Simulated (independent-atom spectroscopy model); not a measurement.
# X-ray reflectivity of HfO₂ / Ti / InP / Ni / Si

Calculated: specular X-ray reflectivity by Parratt recursion with Névot-Croce roughness and Henke factors; no beam divergence or background; θ is the grazing angle of incidence, not 2θ. Photon energy 8047.8 eV; layers from the top.

```tsv
layer	density (g/cm³)	thickness (nm)	roughness of its top (nm)
HfO₂	8.58	22.3	0.11
Ti	4.15	5.96	0.11
InP	4.44	2.46	0.69
Ni	8.3	8.14	0.27
Si	2.33	substrate	0.11
```

| θ (°) | log₁₀ R |
| --- | --- |
| 0.08 | -0.01 |
| 0.11 | -0.02 |
| 0.14 | -0.02 |
| 0.17 | -0.03 |
| 0.2 | -0.04 |
| 0.23 | -0.04 |
| 0.26 | -0.05 |
| 0.29 | -0.07 |
| 0.32 | -0.09 |
| 0.35 | -0.17 |
| 0.38 | -0.25 |
| 0.41 | -0.86 |
| 0.44 | -0.80 |
| 0.47 | -0.75 |
| 0.5 | -2.04 |
| 0.53 | -1.36 |
| 0.56 | -1.62 |
| 0.59 | -2.07 |
| 0.62 | -1.53 |
| 0.65 | -1.75 |
| 0.68 | -2.46 |
| 0.71 | -2.22 |
| 0.74 | -2.50 |
| 0.77 | -2.34 |
| 0.8 | -1.87 |
| 0.83 | -1.97 |
| 0.86 | -2.96 |
| 0.89 | -2.55 |
| 0.92 | -2.09 |
| 0.95 | -2.30 |
| 0.98 | -3.29 |
| 1.01 | -2.84 |
| 1.04 | -2.66 |
| 1.07 | -3.30 |
| 1.1 | -3.27 |
| 1.13 | -2.71 |
| 1.16 | -2.81 |
| 1.19 | -3.30 |
| 1.22 | -3.19 |
| 1.25 | -3.25 |
| 1.28 | -4.48 |
| 1.31 | -3.11 |
| 1.34 | -2.71 |
| 1.37 | -2.83 |
| 1.4 | -3.70 |
| 1.43 | -3.65 |
| 1.46 | -3.07 |
| 1.49 | -3.23 |
| 1.52 | -4.02 |
| 1.55 | -3.55 |
| 1.58 | -3.31 |
| 1.61 | -3.74 |
| 1.64 | -4.65 |
| 1.67 | -3.61 |
| 1.7 | -3.54 |
| 1.73 | -3.87 |
| 1.76 | -3.73 |
| 1.79 | -3.59 |
| 1.82 | -4.11 |
| 1.85 | -4.51 |

The reflectivity stays below one half from 0.41° on. Away from its ends the grid shows 14 minima deeper than 0.02 in log₁₀ R, and log₁₀ R is -4.5 at 1.85°. Above the critical angle this step would barely resolve the fastest fringes.
